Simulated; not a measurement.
PbI₂ in space group P3m1 (No. 156; Pearson symbol hP9) under volume change, DFT-LDA with PAW potentials, shape and atoms relaxed at each volume.

| V (Å³/atom) | E − E(relaxed) (meV/atom) | P (GPa) | gap on the k-mesh (eV) |
|---|---|---|---|
| 35.674 | 21.7 | 2.23 | 1.72 |
| 36.850 | 8.8 | 1.32 | 1.78 |
| 38.026 | 2.0 | 0.58 | 1.85 |
| 39.202 | 0.0 | 0.00 | 1.91 |
| 40.378 | 1.6 | -0.43 | 1.99 |
| 41.554 | 5.8 | -0.69 | 2.06 |
| 42.731 | 11.5 | -0.86 | 2.14 |

**Question.** What does a third-order Birch–Murnaghan fit give for V₀, B₀ and B′?

**Answer.** V₀ = 39.22 Å³/atom, B₀ = 15.6 GPa, B′ = 9.2.

**Question.** How does the gap respond to pressure near equilibrium?

**Answer.** dE_g/d ln V ≈ 2.3 eV, so dE_g/dP = −(dE_g/d ln V)/B₀ ≈ -150 meV/GPa (for the gap sampled on this mesh).

The first step of the workflow began from a Materials Project structure, measured or hypothetical; the Crystallography Open Database files this formula in space group No. 156, but the cells were not matched. It is not the phase usual at ambient conditions (space group No. 164). Symmetry was held in the LDA relaxation; whether a distortion lowers the energy is not shown. A crystal of weakly bound layers computed without a dispersion correction: the cell and the soft elastic constants depend strongly on that. Scalar-relativistic: spin–orbit coupling is off unless named, which matters more the heavier the elements.

Potentials: the later of the program's two PAW sets.
